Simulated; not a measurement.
CoPtW:
```
CoPtW
1.0
    2.71504     0.00000     0.00000
   -1.35752     2.35129     0.00000
    0.00000     0.00000     6.47081
Co Pt W
1 1 1
Direct
  0.00000   0.00000   0.99329
  0.33333   0.66667   0.32555
  0.66667   0.33333   0.68117
```
The run is spin-polarised; directions of the spins, atom by atom: ↑ 0 0.

Relaxed with PBEsol. Special points in fractions of this cell's reciprocal vectors: Γ (0.000, 0.000, 0.000); M (0.500, 0.000, 0.000); K (0.333, 0.333, 0.000); A (0.000, 0.000, 0.500); L (0.500, 0.000, 0.500); H (0.333, 0.333, 0.500).

Task: List the band energies nearest the Fermi level at these points for the unnamed program at the PBEsol level (PAW).

Result: In eV from the Fermi level; about four levels below and three above (degenerate sets whole), none deeper than 8.9 eV; points with the same levels are listed once.

| k | below | above |
|---|---|---|
| Γ ↑ | -1.81 -1.81 -1.18 -0.89 -0.89 | 0.07 0.07 3.40 3.40 |
| M ↑ | -2.38 -1.75 -1.60 -0.52 | 0.07 0.80 2.02 |
| K ↑ | -1.88 -1.33 -0.30 -0.03 | 0.05 0.10 1.81 |
| A ↑ | -1.59 -1.59 -1.45 -1.45 | 0.18 0.18 0.27 |
| L ↑ | -1.05 -0.82 -0.51 -0.24 | 0.08 0.76 2.17 |
| H ↑ | -2.37 -1.45 -0.45 -0.18 | 0.28 0.65 2.65 |
| Γ ↓ | -1.08 -1.08 -0.87 -0.48 -0.48 | 0.32 0.32 3.37 3.37 |
| M ↓ | -2.62 -1.97 -1.24 -1.11 | 0.09 0.58 1.37 |
| K ↓ | -2.12 -1.48 -0.66 -0.34 | 0.12 0.65 0.65 |
| A ↓ | -1.10 -1.10 -0.82 -0.82 | 0.25 0.40 0.40 |
| L ↓ | -1.04 -0.73 -0.55 -0.23 | 0.11 0.58 1.20 |
| H ↓ | -2.33 -1.98 -0.72 -0.48 | 0.32 0.85 0.88 |

Space group P3m1. The start of the workflow was typed in or built on a structure type; neither database checked (COD, Materials Project) lists it. Its standing as an ambient phase is unchecked. The cell was relaxed with PBEsol under the symmetry of its start; its stability against distortions is not shown here. Magnetic state: ferromagnetic, the only order run, not a proven ground state. Scalar-relativistic: spin–orbit coupling is off unless named, which matters more the heavier the elements.

Potentials: the earlier of the program's two PAW sets. The files were generated under PBE; for other functionals the program regenerates the frozen cores, and for LDA and PBEsol the local potential too.
